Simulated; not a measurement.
# Formation energy of antifluorite-structured Ac2Te

Method: PBEsol, scalar-relativistic; no spin polarisation; PAW, 600 eV, 8×8×8 k-mesh, Gaussian smearing of 0.05 eV; PAW files: the program's generated set soft_2.

This is a trial structure made by placing the elements on a prototype's sites, so it needn't be the stable form.

Symmetry: Fm-3m, No. 225, cubic system. The conventional cell has a = 7.775 Å, b = 7.775 Å, c = 7.775 Å, α = 90.00°, β = 90.00°, γ = 90.00°. Ac (site symmetry -43m) has 4 Te at 3.37 Å as nearest neighbours. Around Te (site symmetry m-3m) lie 8 Ac at 3.37 Å. (Shells end 15 % past the nearest neighbour.)

The elements were computed in their standard states with the same datasets, cutoff and functional (metals past bismuth relaxed, though not below 94.5 % of their measured volumes, the rest of the way estimated from pressure and bulk modulus). Absolute energies hang on the potentials; compare differences alone.

Energy of the relaxed cell (3 atoms, smearing extrapolated to zero): -38620.076 eV. Elements, in eV/atom: Ac -15858.377, Te -6901.514.

What is the formation energy?

[-38620.076 − (2 × -15858.377 + 1 × -6901.514)] / 3 = -0.60 eV/atom, or -58 kJ per mole of atoms.

The value is for 0 K, without zero-point energy. A negative value shows stability against the elements alone, not against other compounds or structures.

A formal count (Ac³⁺, Te²⁻) leaves 4 electrons a formula unit beyond the anions' closed shells. They go into the bands above the anion p states, which fits the metal found.

Spin–orbit coupling, which matters for such heavy elements, is left out.

Time and hardware: 5 of the runs behind this (PBEsol single point; inputs of 3 atoms) took 3.9 to 20 s of wall time each (median 4.2 s), on 4 threads of Arm Neoverse V1. Launch command: `dft run input.yaml --threads 4 --pin off --max-ram 4096MiB --backend cpu --events-out ev --progress --plain --runs-dir out`. The hosts were shared with other jobs. The program was a development build.
